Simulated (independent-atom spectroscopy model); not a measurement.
# X-ray reflectivity of LiNbO₃ / Al₂O₃

Model calculation of the specular X-ray reflectivity by Parratt recursion with Névot-Croce roughness and Henke factors; no beam divergence or background; θ is the grazing angle of incidence, not 2θ. Photon energy 8047.8 eV; layers from the top.

```
 layer  density (g/cm³)  thickness (nm)  roughness of its top (nm)
LiNbO₃             4.07            2.32                       0.29
 Al₂O₃             3.95       substrate                       0.58
```

```tsv
θ (°)	log₁₀ R
0.1	-0.01
0.15	-0.01
0.2	-0.02
0.25	-0.03
0.3	-0.55
0.35	-1.17
0.4	-1.55
0.45	-1.84
0.5	-2.08
0.55	-2.29
0.6	-2.47
0.65	-2.64
0.7	-2.79
0.75	-2.93
0.8	-3.05
0.85	-3.17
0.9	-3.28
0.95	-3.38
1	-3.48
1.05	-3.57
1.1	-3.65
1.15	-3.74
1.2	-3.82
1.25	-3.89
1.3	-3.97
1.35	-4.04
1.4	-4.11
1.45	-4.18
1.5	-4.24
1.55	-4.31
1.6	-4.38
1.65	-4.44
1.7	-4.51
1.75	-4.57
1.8	-4.64
1.85	-4.70
1.9	-4.76
1.95	-4.82
2	-4.89
2.05	-4.95
```

The reflectivity stays below one half from 0.3° on. Away from its ends the grid shows no minima deeper than 0.02 in log₁₀ R, and log₁₀ R is -4.9 at 2.05°.
